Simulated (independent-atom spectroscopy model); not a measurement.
Calculated thin-foil intensities (RBEB ionisation, xraylib yields and rates) for an ideal detector. Only a fixed set of main lines is modelled (Kα, Kβ; from Sc Lℓ, Lη, Lα, Lβ1-4,6,15, Lγ1-3; from Gd Mα and Mβ, which are rough), and Siegbahn partners within 80 eV are merged at their weighted mean. Lines under 0.5 % are left out. Conditions: 200 keV beam, spectrum up to 20 keV.

Problem. Every element of the compound shows at least one peak. Which elements are present, and in what ratio?

| energy (keV) | relative intensity |
| --- | --- |
| 1.037 | 1.5 |
| 1.041 | 54.3 |
| 1.068 | 0.58 |
| 1.188 | 30.9 |
| 1.219 | 13.1 |
| 1.291 | 1.7 |
| 2.307 | 100.0 |
| 2.464 | 6.2 |
| 2.634 | 0.59 |
| 2.984 | 15.7 |
| 3.151 | 6.0 |
| 3.223 | 1.5 |
| 3.348 | 1.4 |
| 3.520 | 0.56 |
| 9.876 | 26.0 |
| 10.980 | 3.7 |

In this model the signal per atom, relative to the largest, is 0.982 for the peak at 1.188, 0.690 for the peak at 1.041, 0.908 for the peak at 2.307, 1.00 for the peak at 2.984.

Solution. Na₅AgGe₂S₇. Assignments: 1.037 Ge Lℓ, 1.041 Na Kα1,2, 1.068 Ge Lη, 1.188 Ge Lα1,2, 1.219 Ge Lβ1, 1.291 Ge Lβ3,4, 2.307 S Kα1,2, 2.464 S Kβ1,3, 2.634 Ag Lℓ, 2.984 Ag Lα1,2, 3.151 Ag Lβ1, 3.223 Ag Lβ3,4, 3.348 Ag Lβ2,15, 3.520 Ag Lγ1, 9.876 Ge Kα1,2, 10.980 Ge Kβ1,3. Intensity over signal per atom gives Ge 30.9/0.982 ≈ 31, Na 54.3/0.690 ≈ 79, S 100.0/0.908 ≈ 110, Ag 15.7/1.00 ≈ 16, in the ratio 2 : 5 : 7 : 1.
